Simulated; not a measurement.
Relaxed hypothetical TaGe₂ (fluorite):

```yaml
crystal:
  lattice:
    - [0.00000, 3.13693, 3.13693]
    - [3.13693, 0.00000, 3.13693]
    - [3.13693, 3.13693, 0.00000]
  atoms:
    - { symbol: Ta, position: [0.00000, 0.00000, 0.00000] }
    - { symbol: Ge, position: [0.25000, 0.25000, 0.25000] }
    - { symbol: Ge, position: [0.75000, 0.75000, 0.75000] }
```

Scan: atom 1 (Ta, nearest neighbour Ge at 2.717 Å; its periodic images, 4.4 Å or more away, move with it) is displaced along Cartesian z, direction (0.000, 0.000, 1.000) in Cartesian axes, by s. The other atoms stay.

Computed with PBE (plane waves to 420 eV, PAW, scalar-relativistic). k mesh 10×10×10 (Γ-centred), Fermi-Dirac smearing 0.05 eV. The energy includes the smearing's −TS. With partly filled bands, energies and forces of such displacements shift with the k mesh and the smearing. On this mesh the relaxed cell isn't quite at rest: it carries a pressure of -0.1 GPa (compression positive) at the zero of the scan. Spin-orbit coupling is left out, though Ta is heavy. TaGe2 is run without spin polarisation. TaGe2 was placed on the fluorite prototype; in this space group it isn't among the measured cells at hand, so it is a hypothetical phase, unless it forms under other conditions. TaGe2 was relaxed with its symmetry unable to fall. ΔE is measured from the undisplaced structure. The last digit holds for this mesh only.

```json
[
 {"s (Å)": "-0.810", "ΔE (meV/cell)": "withheld"},
 {"s (Å)": "-0.648", "ΔE (meV/cell)": "1043.5"},
 {"s (Å)": "-0.486", "ΔE (meV/cell)": "567.2"},
 {"s (Å)": "-0.324", "ΔE (meV/cell)": "256.2"},
 {"s (Å)": "-0.162", "ΔE (meV/cell)": "66.3"},
 {"s (Å)": "0.000", "ΔE (meV/cell)": "0.0"},
 {"s (Å)": "0.162", "ΔE (meV/cell)": "66.3"},
 {"s (Å)": "0.324", "ΔE (meV/cell)": "256.2"},
 {"s (Å)": "0.486", "ΔE (meV/cell)": "567.2"},
 {"s (Å)": "0.648", "ΔE (meV/cell)": "1043.5"},
 {"s (Å)": "0.810", "ΔE (meV/cell)": "withheld"}
]
```

Fit an even polynomial form (powers 2, 4, 6) to the given rows and predict ΔE at s = 0.810.

Least squares on the 9 given rows: ΔE = (2537)·s² + (-1157)·s⁴ + (2460)·s⁶, in meV/cell with s in Å; root-mean-square residual 0.25 meV/cell. At 0.810 the fit gives 1861.3 meV/cell; the calculation gives 1710.1 meV/cell, so the extrapolation is off by 151.2 (+8.8 %). The quadratic term alone would give 1664.5 meV/cell.

(A displaced cell: forces are minus the slopes of the energy, force constants its curvatures, and phonons follow from these.)
